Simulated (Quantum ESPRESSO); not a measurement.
## Quadrupole interaction in BaH2

```yaml
crystal:
  lattice:
    - [6.79200, 0.00000, 0.00000]
    - [0.00000, 4.16800, 0.00000]
    - [0.00000, 0.00000, 7.85800]
  atoms:
    - { symbol: H, position: [0.02903, 0.25000, 0.18142] }
    - { symbol: H, position: [0.47097, 0.75000, 0.68142] }
    - { symbol: H, position: [0.52903, 0.25000, 0.31858] }
    - { symbol: H, position: [0.97097, 0.75000, 0.81858] }
    - { symbol: Ba, position: [0.26038, 0.25000, 0.88758] }
    - { symbol: Ba, position: [0.23962, 0.75000, 0.38758] }
    - { symbol: Ba, position: [0.76038, 0.25000, 0.61242] }
    - { symbol: Ba, position: [0.73962, 0.75000, 0.11242] }
    - { symbol: H, position: [0.64544, 0.25000, 0.92892] }
    - { symbol: H, position: [0.85456, 0.75000, 0.42892] }
    - { symbol: H, position: [0.14544, 0.25000, 0.57108] }
    - { symbol: H, position: [0.35456, 0.75000, 0.07108] }
```
The cell was made here from an entry of the Crystallography Open Database (unchecked): atoms relaxed with PBE in the measured cell (PBE without dispersion, pw.x of a modified build of Quantum ESPRESSO, symmetry kept).  Stability against distortions was not tested.

Computed: field gradients by the PAW reconstruction of the field gradient on a scalar-relativistic PBE ground state (Quantum ESPRESSO, JTH datasets), 30 Ha, k-mesh 4×6×3 through Γ.

```csv
site,site symmetry,Vzz (a.u.),η_Q,∣C_Q∣ (MHz)
"H1 (atoms 1, 2, 3, 4)",m,under 0.02,–,under 0.013 (²H)
"Ba (atoms 5, 6, 7, 8)",m,0.550,0.81,31.7 (¹³⁷Ba)
"H2 (atoms 9, 10, 11, 12)",m,under 0.02,–,under 0.013 (²H)
```

Quadrupole moments taken as inputs (sizes, barn, from the tables of PySCF and pymatgen): ²H 0.00286, ¹³⁷Ba 0.245.

Convention: |Vzz| is the largest principal value, η_Q = (Vxx − Vyy)/Vzz, |C_Q| = |eQVzz/h|. Cores are frozen. Ba had no test against all-electron runs. Spin–orbit coupling is left out, a limit on Ba.
